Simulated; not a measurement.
# AcAs in the zincblende structure

Computed with an electronic-structure code (plane waves, PAW, 600 eV cutoff): PBE, scalar-relativistic, no spin polarisation, 8×8×8 k-mesh, Gaussian smearing of 0.05 eV. The datasets are the program's generated set soft_2.

```yaml
crystal:
  lattice:
    - [0.00000, 3.52635, 3.52635]
    - [3.52635, 0.00000, 3.52635]
    - [3.52635, 3.52635, 0.00000]
  atoms:
    - { symbol: Ac, position: [0.00000, 0.00000, 0.00000] }
    - { symbol: As, position: [0.25000, 0.25000, 0.25000] }
```

The start was a prototype's sites filled with these elements, not a measured cell.

The cell has space group F-43m (read at 0.01 Å). In it the stress is -0.01, -0.01, -0.01, 0.00, 0.00, 0.00 GPa and the largest force component 0.000 eV/Å. Each change below starts from this cell, without further relaxation. Stress is in GPa, positive in compression, in the order xx, yy, zz, yz, xz, xy; energies are counted from the cell above.

**Question.** What happens when atom 1 (Ac) is moved by 0.02 Å along x?

**Answer.** The energy changes by 1.0 meV per cell, and the force on it along the shift is -0.097 eV/Å (−F/u = 4.83 eV/Å²). Stress: -0.01, -0.01, -0.01, 0.26, 0.00, 0.00.
| atom | Fx (eV/Å) | Fy | Fz |
| --- | --- | --- | --- |
| Ac1 | -0.097 | 0.000 | 0.000 |
| As2 | 0.096 | 0.000 | 0.000 |

**Question.** One atom was moved along a Cartesian axis, and these forces appeared. Which atom, and about how far?
```tsv
atom	Fx (eV/Å)	Fy	Fz
Ac1	0.000	0.097	0.000
As2	0.000	-0.096	0.000
```

**Answer.** Atom 2 (As) is moved by 0.02 Å along y; the energy changes by 1.0 meV per cell. Moving the other atom the opposite way is the same thing.

**Question.** What stress follows from an engineering strain of -1 % in yy, atoms carried along?

**Answer.** 0.37, 0.39, 0.37, 0.00, 0.00, 0.00 GPa; the energy changes by 1.0 meV per cell. The gap on the mesh goes from 1.09 eV to 1.07 eV.
The change of the stress over the strain gives a clamped-atom stiffness of about 41 GPa for this component, a secant value that lies under the elastic constant in tension and over it in compression, by several per cent for each per cent of strain.
In a harmonic crystal the energy would rise by V(½Cε² − σ₀ε), with σ₀ the stress of the unstrained cell, = 1.0 meV, which matches.

**Question.** What stress follows from an engineering strain of -2 % in yz, atoms carried along?

**Answer.** 0.00, 0.00, 0.00, 0.53, 0.00, 0.00 GPa; the energy changes by 2.9 meV per cell.
```
atom  Fx (eV/Å)     Fy     Fz
 Ac1     -0.142  0.000  0.000
 As2      0.142  0.000  0.000
```
The change of the stress over the strain gives a clamped-atom stiffness of about 26 GPa for this component.
In a harmonic crystal the energy would rise by V(½Cε² − σ₀ε), with σ₀ the stress of the unstrained cell, = 2.9 meV, which matches.

**Question.** All atoms and the cell are disturbed at random:
```
CELL_PARAMETERS angstrom
0.02946 3.51211 3.52414
3.56242 -0.00978 3.56338
3.55239 3.54131 0.00026
ATOMIC_POSITIONS crystal
Ac 0.00820 0.01228 0.99548
As 0.24180 0.23772 0.25452
```
Give the energy change, the stress and the forces.

**Answer.** 59.5 meV per cell; stress -0.07, -0.04, -0.37, 0.97, 0.24, 1.66 GPa. The gap on the mesh goes from 1.09 eV to 1.05 eV.
```
atom  Fx (eV/Å)      Fy      Fz
 Ac1     -0.364  -0.156  -0.651
 As2      0.364   0.156   0.651
```

**Question.** All atoms and the cell are disturbed at random:
```xyz
2
Lattice="0.0341 3.4908 3.4926 3.4669 -0.0063 3.5330 3.5023 3.5666 -0.0417" Properties=species:S:1:pos:R:3 pbc="T T T"
Ac    0.0416   -0.0103   -0.0318
As    1.7092    1.7731    1.7778
```
Give the energy change, the stress and the forces.

**Answer.** 65.1 meV per cell; stress 0.83, 0.92, 0.86, 1.92, -0.57, -1.52 GPa. The gap on the mesh goes from 1.09 eV to 1.06 eV.
| atom | Fx (eV/Å) | Fy | Fz |
| --- | --- | --- | --- |
| Ac1 | -0.623 | 0.239 | 0.517 |
| As2 | 0.624 | -0.239 | -0.517 |

Semilocal functionals underestimate band gaps, commonly by a third or more. These numbers lack spin–orbit coupling.

Time and hardware: 7 timed runs behind this (PBE single point; inputs of 2 atoms) needed 5.4 to 24 s of wall time each (median 11 s), on 2 threads of Arm Neoverse V1. Launch command: `dft run input.yaml --threads 2 --pin off --max-ram 3072MiB --backend cpu --events-out ev --progress --plain --runs-dir out`. The hosts were shared with other jobs. The program was a development build.
